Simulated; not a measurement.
Strain response of CuSn

These are results of DFT r2SCAN, scalar-relativistic, plane waves, PAW, not measurements. Run with 500 eV cutoff, 12×12×10 k-mesh, Gaussian smearing of 0.10 eV, no spin polarisation.

Starting point, cell and atoms relaxed:

```
CELL_PARAMETERS angstrom
4.13865 0.00000 0.00000
-2.06933 3.58418 0.00000
0.00000 0.00000 5.01233
ATOMIC_POSITIONS crystal
Cu 0.00000 0.00000 0.00000
Cu 0.00000 0.00000 0.50000
Sn 0.33333 0.66667 0.25000
Sn 0.66667 0.33333 0.75000
```

Deformation: biaxial strain in the a-b plane, with the length and tilt of c and the atoms relaxed, all within the symmetry that the strain leaves. Energies are extrapolated to zero smearing. On this cell's mesh the reference holds a stress of up to 0.25 GPa.

```
strain (%)  ΔE (meV/atom) a (Å) b (Å) c (Å)
      -6.0           82.9  3.890  3.890  5.299
      -4.0           36.2  3.973  3.973  5.175
      -2.0            8.4  4.056  4.056  5.080
      +0.0            0.0  4.139  4.139  5.012
      +2.0            9.7  4.221  4.221  4.964
      +4.0           32.7  4.304  4.304  4.906
```

(1) What stiffness (1/V) d²E/dε² at zero strain does a cubic fit over all points give?

(2) How does the free axis c answer a small strain?

## Answers

(1) A cubic fit gives (1/V) d²E/dε² = 365 GPa at zero strain (twice the biaxial modulus).

(2) Between the innermost points its strain is -0.58 times the applied one.

Wall time of the runs with 4 atoms in the input, where recorded: r2SCAN single point, 46 s on one thread of Arm Neoverse V1; r2SCAN cell relaxation (5 runs), 4.6 to 7.4 min each on one thread of Intel Xeon at 2.5 GHz (Skylake/Cascade Lake). The times give a sense of scale, and aren't a controlled comparison. The hosts were shared, so the times are rough. The program was a development build.
